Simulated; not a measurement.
With plane-wave PAW r²SCAN, HfBrN in the orthorhombic phase (Pmmn; Hf on 2b, Br on 2a, N on 2a) relaxes to a = 3.569 Å, b = 4.110 Å, c = 8.984 Å. Br has 2 nearest neighbours from 2.74 Å (bent). Against the elements it lies at -1.90 eV/atom, with no fitted shifts.

The Kohn–Sham gap is 2.52 eV (direct). The valence maximum lies at Γ and the conduction minimum at Γ.

The first step of the workflow began from a Materials Project structure, measured or hypothetical; the Crystallography Open Database files this formula in space group No. 59, but the cells were not matched. Its standing as an ambient phase is unchecked. The r²SCAN relaxation kept the symmetry of its start; whether a distortion lowers the energy is not shown. No spin polarisation was allowed. A crystal of weakly bound layers computed without a dispersion correction: the cell and the soft elastic constants depend strongly on that. The references are the lowest solids computed at this level, not always the standard phases (solids in place of the gases). Spin–orbit coupling is left out wherever it is not named.

Potentials: the later of the program's two PAW sets.
